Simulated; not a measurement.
AuCu3-type RaGe₃

The computed numbers are results of PBEsol, scalar-relativistic (no spin polarisation) in a plane-wave PAW code at 600 eV, 8×8×8 k-mesh, Gaussian smearing of 0.05 eV. The datasets are the program's generated set soft_2.

```
CELL_PARAMETERS angstrom
4.66022 0.00000 0.00000
0.00000 4.66022 0.00000
0.00000 0.00000 4.66022
ATOMIC_POSITIONS crystal
Ra 0.00000 0.00000 0.00000
Ge 0.00000 0.50000 0.50000
Ge 0.50000 0.50000 0.00000
Ge 0.50000 0.00000 0.50000
```

The cell came from substitution into a structure type; whether the compound takes it is for experiment to say.

Question: Which orbitals carry the states at the Fermi level, and how many states are there?

Answer: Within 0.1 eV of it: Ge 4p 91 % (shares among the projected shells). The density of states at the Fermi level is about 0.64 states/eV per cell, averaged over 0.3 eV.

Density of states (tetrahedra, averaged over 0.4 eV; states/eV per cell of 4 atoms; energy in eV from the Fermi level):

| E (eV) | DOS |
| --- | --- |
| -6.45 | 2.82 |
| -6.05 | 0.83 |
| -5.65 | 0.00 |
| -5.25 | 0.00 |
| -4.85 | 0.00 |
| -4.45 | 0.00 |
| -4.05 | 0.01 |
| -3.65 | 0.10 |
| -3.25 | 0.51 |
| -2.85 | 1.70 |
| -2.45 | 1.47 |
| -2.05 | 2.25 |
| -1.65 | 2.83 |
| -1.25 | 2.87 |
| -0.85 | 4.65 |
| -0.45 | 2.96 |
| -0.05 | 0.83 |
| 0.35 | 2.58 |
| 0.75 | 2.49 |
| 1.15 | 2.63 |
| 1.55 | 2.01 |
| 1.95 | 1.97 |
| 2.35 | 1.57 |
| 2.75 | 1.83 |
| 3.15 | 1.96 |
| 3.55 | 2.54 |
| 3.95 | 2.88 |

Spin–orbit coupling, which matters for such heavy elements, is left out.

The PBEsol single point behind this (4 atoms in its input) took 30 s of wall time on 4 threads (processor not recorded). The program was a development build.
